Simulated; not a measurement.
CsI (rock salt, Fm-3m) under volume change, r²SCAN in a plane-wave PAW code, scaled uniformly.

```tsv
V (Å³/atom)	E − E(relaxed) (meV/atom)	P (GPa)	gap on the k-mesh (eV)
53.725	17.4	1.16	4.69
55.496	7.2	0.70	4.62
57.267	1.7	0.32	4.54
59.038	0.0	0.00	4.48
60.809	1.5	-0.26	4.41
62.580	5.6	-0.48	4.36
64.352	11.9	-0.66	4.30
```

What does a third-order Birch–Murnaghan fit give for V₀, B₀ and B′?

V₀ = 59.04 Å³/atom, B₀ = 9.6 GPa, B′ = 5.2.

How does the gap respond to pressure near equilibrium?

dE_g/d ln V ≈ -2.2 eV, so dE_g/dP = −(dE_g/d ln V)/B₀ ≈ 230 meV/GPa (for the gap sampled on this mesh).

The workflow started from a Materials Project entry (that database holds measured and hypothetical structures alike); the Crystallography Open Database copy checked does not list it. It is not the phase usual at ambient conditions (space group No. 221). The cell was relaxed with r²SCAN under the symmetry of its start; whether a distortion lowers the energy is not shown. Scalar-relativistic: spin–orbit coupling is off unless named, which matters more the heavier the elements.

Potentials: the later of the program's two PAW sets.
